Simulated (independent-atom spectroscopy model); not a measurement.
Simulated microprobe data: single-scattering Monte Carlo (8000 tracks, Dirac elastic cross sections, Joy-Luo stopping), k-ratios against notional pure-element standards, absorption on the way out, no fluorescence or Coster-Kronig feeding. H to Be give no line.

Question: At 5 keV and take-off angle 40° a compound of density 5.921 g/cm³ gives the k-ratios Ga Lα 0.223, Pb Mα 0.245, Se Lα 0.474. It holds only these elements. What is its simplest formula?

Answer: The composition follows by iterating the matrix correction: Ga₂PbSe₄, with mass fractions Ga 21.0 %, Pb 31.3 %, Se 47.7 %. The matrix corrections, mass fraction over k-ratio, are Ga 0.94, Pb 1.28, Se 1.01; the escaping fractions of the generated X-rays are Ga 0.89, Pb 0.94, Se 0.89.

Run: 0.13 s of CPU time on 1 thread of Intel(R) Xeon(R) Processor @ 2.60GHz (shared host), peak memory 0.87 GiB. The time includes the standards where they had not yet been cached.
